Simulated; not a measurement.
SrGa$_{4}$ in space group I4/mmm (No. 139; Sr on 2a, Ga on 4e, Ga on 4d) is relaxed with the unnamed program at the PBE level (PAW). What lattice parameters of the conventional cell result?

a = 4.499 Å, c = 10.788 Å.

Give the free coordinates with the occupied sites.

In one choice of origin and axes:

```tsv
atom	site	symmetry	x	y	z
Sr	2a	4/mmm	0.0000	0.0000	0.0000
Ga	4e	4mm	0.0000	0.0000	0.3822
Ga	4d	-4m2	0.0000	0.5000	0.2500
```

The workflow started from a Materials Project entry (that database holds measured and hypothetical structures alike); the Crystallography Open Database files this formula in space group No. 139, but the cells were not matched. Its standing as an ambient phase is unchecked. The cell was relaxed with PBE under the symmetry of its start; its stability against distortions is not shown here. Axis ratios of metals converge slowly with the k-mesh, so a and c are less sure than the volume.

Potentials: the later of the program's two PAW sets.
